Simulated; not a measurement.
CaO:
```yaml
crystal:
  lattice:
    - [0.00000, 2.35399, 2.35399]
    - [2.35399, 0.00000, 2.35399]
    - [2.35399, 2.35399, 0.00000]
  atoms:
    - { symbol: Ca, position: [0.00000, 0.00000, 0.00000] }
    - { symbol: O, position: [0.50000, 0.50000, 0.50000] }
```

Tensor components refer to the Cartesian frame of this cell.

### Question
Give the high-frequency dielectric tensor and the Born effective charge tensors of the independent atoms from DFPT, LDA (plane waves, PAW).

### Answer

ε∞:
```
3.88  0.00  0.00
0.00  3.88  0.00
0.00  0.00  3.88
```
Z* of atom 1 (Ca), rows: field, columns: displacement, in e:
```
2.37  0.00  0.00
0.00  2.37  0.00
0.00  0.00  2.37
```
Z* of atom 2 (O), rows: field, columns: displacement, in e:
```
-2.37   0.00   0.00
 0.00  -2.37   0.00
 0.00   0.00  -2.37
```

Space group Fm-3m (rock salt). The LDA relaxation kept the symmetry of its start; phonons on a q-mesh show no instability.

Potentials: the later of the program's two PAW sets.
